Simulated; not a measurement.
KVF₃:
```cif
data_F6K2V2
_chemical_formula_sum 'K2 V2 F6'
_space_group_name_H-M_alt 'P 1'
_space_group_IT_number 1
_cell_length_a 5.82387
_cell_length_b 5.82387
_cell_length_c 5.82387
_cell_angle_alpha 60.000
_cell_angle_beta 60.000
_cell_angle_gamma 60.000
loop_
_space_group_symop_operation_xyz
  'x, y, z'
loop_
_atom_site_label
_atom_site_type_symbol
_atom_site_fract_x
_atom_site_fract_y
_atom_site_fract_z
_atom_site_occupancy
K1 K 0.25000 0.25000 0.25000 1
V1 V 0.50000 0.50000 0.50000 1
F1 F 0.75000 0.25000 0.25000 1
F2 F 0.25000 0.75000 0.25000 1
F3 F 0.25000 0.25000 0.75000 1
K2 K 0.75000 0.75000 0.75000 1
V2 V 0.00000 0.00000 0.00000 1
F4 F 0.25000 0.75000 0.75000 1
F5 F 0.75000 0.25000 0.75000 1
F6 F 0.75000 0.75000 0.25000 1
```
The run is spin-polarised; directions of the spins, atom by atom: 0 ↑ 0 0 0 0 ↓ 0 0 0.

Relaxed with r²SCAN.

Question: Which orbitals make up the states near the band edges in r²SCAN (plane waves, PAW)?

Answer: Top 1 eV of the valence band: V 3d 92 %, F 2p 7 %. Bottom 1 eV of the conduction band: V 3d 78 %, K 4s 8 %, F 2s 6 %. Projections are on Löwdin-orthogonalised atomic valence shells; empty p or d shells of many metals are not among them.

Question: Tabulate the density of states.

Answer: States/eV per cell of 10 atoms, in 0.25 eV bins, energy from the valence-band maximum. The table starts inside the F 2p band, whose lowest states lie below its first row.

```
E (eV)  total   F 2p   V 3d  K 4s
------  -----  -----  -----  ----
-7.86    4.14   3.69   0.31  0.02
-7.61   25.85  23.18   2.12  0.14
-7.36   19.22  17.83   0.84  0.13
-7.11    8.52   7.76   0.52  0.08
-6.86   10.81  10.09   0.45  0.09
-6.61   13.39  12.82   0.31  0.09
-6.36   21.77  21.28   0.22  0.05
-6.11   18.47  18.21   0.10  0.02
-5.86    8.82   8.77   0.00  0.00
-5.61    0.00   0.00   0.00  0.00
-5.36    0.00   0.00   0.00  0.00
-5.11    0.00   0.00   0.00  0.00
-4.86    0.00   0.00   0.00  0.00
-4.61    0.00   0.00   0.00  0.00
-4.36    0.00   0.00   0.00  0.00
-4.11    0.00   0.00   0.00  0.00
-3.86    0.00   0.00   0.00  0.00
-3.61    0.00   0.00   0.00  0.00
-3.36    0.00   0.00   0.00  0.00
-3.11    0.00   0.00   0.00  0.00
-2.86    0.00   0.00   0.00  0.00
-2.61    0.00   0.00   0.00  0.00
-2.36    0.00   0.00   0.00  0.00
-2.11    0.00   0.00   0.00  0.00
-1.86    0.00   0.00   0.00  0.00
-1.61    0.00   0.00   0.00  0.00
-1.36    0.00   0.00   0.00  0.00
-1.11    0.00   0.00   0.00  0.00
-0.86    0.00   0.00   0.00  0.00
-0.61    0.00   0.00   0.00  0.00
-0.36    0.00   0.00   0.00  0.00
-0.11   24.00   1.64  22.20  0.03
0.14     0.00   0.00   0.00  0.00
0.39     0.00   0.00   0.00  0.00
0.64     0.00   0.00   0.00  0.00
0.89     0.00   0.00   0.00  0.00
1.14     0.00   0.00   0.00  0.00
1.39     0.00   0.00   0.00  0.00
1.64     0.00   0.00   0.00  0.00
1.89     0.00   0.00   0.00  0.00
2.14     0.00   0.00   0.00  0.00
2.39     0.09   0.00   0.00  0.05
2.64     0.26   0.00   0.01  0.15
2.89     0.69   0.01   0.28  0.23
3.14     8.38   0.29   7.01  0.33
3.39     7.82   0.51   6.43  0.29
3.64     0.94   0.07   0.37  0.31
3.89     7.82   0.36   6.09  0.61
4.14    19.51   0.86  17.07  0.44
4.39     2.55   0.13   1.29  0.42
4.64     4.40   0.33   2.90  0.67
4.89     6.30   0.57   3.88  1.09
5.14     5.39   0.53   2.83  1.08
5.39     3.24   0.23   0.89  0.92
5.64     4.38   0.13   0.21  1.12
5.89     6.09   0.14   0.25  0.69
6.14    11.59   0.46   0.75  0.54
6.39     8.62   0.19   0.23  0.82
6.64     3.80   0.04   0.07  0.08
6.89     1.78   0.02   0.02  0.07
7.14     5.08   0.04   0.03  0.15
```

Space group Pm-3m (cubic perovskite). The workflow started from a Materials Project entry (that database holds measured and hypothetical structures alike); the Crystallography Open Database files this formula in space group No. 221, but the cells were not matched. Its standing as an ambient phase is unchecked. The r²SCAN relaxation kept the symmetry of its start, as lowered by the spin order; its stability against distortions is not shown here. Spin order of the final state: antiferromagnetic, chosen from 3 collinear starts compared on coarse meshes (ties went to the first, and starts can fall back to one state), not a proven ground state. Other orbital occupations within this spin state were not tried. No Hubbard U is applied.

Potentials: the later of the program's two PAW sets.
